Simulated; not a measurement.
## How far is this AlRu from the hull?

Method: DFT PBE, scalar-relativistic, plane waves, PAW. Settings: cutoff 420 eV, Γ-centred meshes spaced at most about 0.3 Å⁻¹, and about 0.25 Å⁻¹ or finer for metals (2π included), Gaussian smearing. No spin polarisation.

Energies over the elements count from the elements' standard structures at the same level, with no fitted energy shifts.

All energies are static (0 K, no zero-point motion).

The competitors are the elements and 6 reference phases of this chemical system (from databases or known types: Al13Ru4, Al2Ru, Al3Ru, Al3Ru2, Al6Ru, AlRu), relaxed at the same level; other known phases may be missing.

The candidate was reached from: SnPt type (P6_3/mmc).

```cif
data_structure
_symmetry_space_group_name_H-M 'P6_3/mmc'
_symmetry_Int_Tables_number 194
_cell_length_a 2.8770
_cell_length_b 2.8770
_cell_length_c 7.9095
_cell_angle_alpha 90.000
_cell_angle_beta 90.000
_cell_angle_gamma 120.000
_cell_volume 56.70
loop_
_atom_site_label
_atom_site_type_symbol
_atom_site_symmetry_multiplicity
_atom_site_Wyckoff_symbol
_atom_site_fract_x
_atom_site_fract_y
_atom_site_fract_z
_atom_site_occupancy
Al1 Al 2 a 0.00000 0.00000 0.50000 1
Ru1 Ru 2 c 0.66667 0.33333 0.75000 1
```

Problem. Is it stable, and against what?

Solution. Not the lowest form: another structure of the same formula lies lower. Its formation energy is -0.366 eV/atom. The lowest competing phase at this composition is this:

```csv
phase,space group,source,share of atoms,ΔE_f (eV/atom)
AlRu,Pm-3m (No. 221),Materials Project,1.0000,-0.638
```

The candidate lies 0.27 eV/atom above this phase. The candidate matches no cell in the subsets of the Crystallography Open Database and the Materials Project at hand. A phase this far over the hull is unlikely to be made.
